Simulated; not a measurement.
**Formation energy of MgPa3 (antiAuCu3 structure)**

Computed with an electronic-structure code (plane waves, PAW, 420 eV cutoff): PBEsol, scalar-relativistic, collinear spin, 8×8×8 k-mesh, Gaussian smearing of 0.05 eV. The datasets are the program's generated set soft_2.

The start was a prototype's sites filled with these elements, not a measured cell.

It takes space group Pm-3m (No. 221, cubic). Conventional cell: a = 4.523 Å, b = 4.523 Å, c = 4.523 Å, α = 90.00°, β = 90.00°, γ = 90.00°. Pa (site symmetry 4/mmm) has 8 Pa at 3.20 Å and 4 Mg at 3.20 Å as nearest neighbours. Mg (site symmetry m-3m) has 12 Pa at 3.20 Å as nearest neighbours. (Shells end 15 % past the nearest neighbour.)

The elements were computed in their standard states with the same datasets, cutoff and functional (metals past bismuth relaxed, though not below 94.5 % of their measured volumes, the rest of the way estimated from pressure and bulk modulus). Total energies depend on the potentials used, so only differences within one code and one set of settings carry meaning.

Energy of the relaxed cell (4 atoms, smearing extrapolated to zero): -42311.732 eV. Elements, in eV/atom: Pa -13466.883, Mg -1912.049.

Q: What is the formation energy?

A: [-42311.732 − (3 × -13466.883 + 1 × -1912.049)] / 4 = 0.24 eV/atom, or 23 kJ per mole of atoms.

The value is for 0 K, without zero-point energy. A positive value means that this structure is unstable even against the elements at this level.

With 49 valence electrons in the calculation's cell and no magnetic order, the bands, two electrons each, can't all be full or empty: band theory demands a metal. (Only strong correlation, outside this picture, could make a Mott insulator of it.)

Spin–orbit coupling, which matters for such heavy elements, is left out. The starting moments died out; a magnetic state reached from other starts isn't excluded.

Timing: 5 of the runs behind this (inputs of 4 atoms) took 11 to 25 s of wall time each (median 14 s), on 4 threads (processor not recorded). The program was a development build.
